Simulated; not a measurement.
A starting guess for ZnSiP2:

```yaml
crystal:
  lattice:
    - [-2.60662, 2.60662, 5.13685]
    - [2.60662, -2.60662, 5.13685]
    - [2.60662, 2.60662, -5.13685]
  atoms:
    - { symbol: Zn, position: [0.75000, 0.25000, 0.50000] }
    - { symbol: Zn, position: [0.00000, 0.00000, 0.00000] }
    - { symbol: Si, position: [0.25000, 0.75000, 0.50000] }
    - { symbol: Si, position: [0.50000, 0.50000, 0.00000] }
    - { symbol: P, position: [0.13240, 0.12500, 0.50740] }
    - { symbol: P, position: [0.61760, 0.62500, 0.49260] }
    - { symbol: P, position: [0.37500, 0.86760, 0.99260] }
    - { symbol: P, position: [0.87500, 0.38240, 0.00740] }
```

### Question
What pressure and largest force component does DFT-r²SCAN with PAW potentials find here?

### Answer
8.7 GPa and 0.54 eV/Å.

### Question
Cell and atoms are relaxed under the start's symmetry. What changes?

### Answer
The volume grows by 8.4 % and the energy changes by -43 meV/atom; space group I-42d. Structure at the end of this first relaxation, on a 7×7×7 k-mesh:
```yaml
crystal:
  lattice:
    - [-2.68782, 2.68782, 5.23611]
    - [2.68782, -2.68782, 5.23611]
    - [2.68782, 2.68782, -5.23611]
  atoms:
    - { symbol: Zn, position: [0.75000, 0.25000, 0.50000] }
    - { symbol: Zn, position: [0.00000, 0.00000, 0.00000] }
    - { symbol: Si, position: [0.25000, 0.75000, 0.50000] }
    - { symbol: Si, position: [0.50000, 0.50000, 0.00000] }
    - { symbol: P, position: [0.14172, 0.12500, 0.51672] }
    - { symbol: P, position: [0.60828, 0.62500, 0.48328] }
    - { symbol: P, position: [0.37500, 0.85828, 0.98328] }
    - { symbol: P, position: [0.87500, 0.39172, 0.01672] }
```

The cell was relaxed with r²SCAN under the symmetry of its start.

Potentials: the later of the program's two PAW sets.
